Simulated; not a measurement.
MgCdS2:
```yaml
crystal:
  lattice:
    - [4.07500, 0.00000, 0.00000]
    - [-2.03750, 3.52905, 0.00000]
    - [0.00000, 0.00000, 6.57316]
  atoms:
    - { symbol: Cd, position: [0.33333, 0.66667, 0.00639] }
    - { symbol: S, position: [0.33333, 0.66667, 0.39031] }
    - { symbol: Mg, position: [0.66667, 0.33333, 0.50006] }
    - { symbol: S, position: [0.66667, 0.33333, 0.87324] }
```

Relaxed with PBEsol. Special points in fractions of this cell's reciprocal vectors: Γ (0.000, 0.000, 0.000); M (0.500, 0.000, 0.000); K (0.333, 0.333, 0.000); A (0.000, 0.000, 0.500); L (0.500, 0.000, 0.500); H (0.333, 0.333, 0.500).

Task: List the band energies nearest the valence-band maximum at these points for PBEsol (plane waves, PAW).

Result: In eV from the valence-band maximum; about four levels below and three above (degenerate sets whole), none deeper than 8.9 eV; points with the same levels are listed once.

```tsv
k	below	above
Γ	-1.02 -1.02 -0.19 0.00 0.00	1.90 3.67 6.76 6.76
M	-2.49 -1.75 -1.34 -0.71	3.93 4.42 5.06
K	-2.78 -1.89 -1.73 -1.62	4.38 5.42 6.50
A	-0.92 -0.92 -0.12 -0.12	3.23 4.03 6.21
L	-1.45 -1.44 -1.10 -1.01	3.50 4.11 5.16
H	-2.54 -2.25 -1.09 -0.88	4.38 5.20 5.61
```

Space group P3m1. The start of the workflow was typed in or built on a structure type; neither database checked (COD, Materials Project) lists it. Whether it is the stable phase at ambient conditions was not checked. Symmetry was held in the PBEsol relaxation; whether a distortion lowers the energy is not shown. The volume moved by 22 % from the start of the relaxation. Scalar-relativistic: spin–orbit coupling is off unless named, which matters more the heavier the elements.

Potentials: the earlier of the program's two PAW sets. The files were generated under PBE; for other functionals the program regenerates the frozen cores, and for LDA and PBEsol the local potential too.
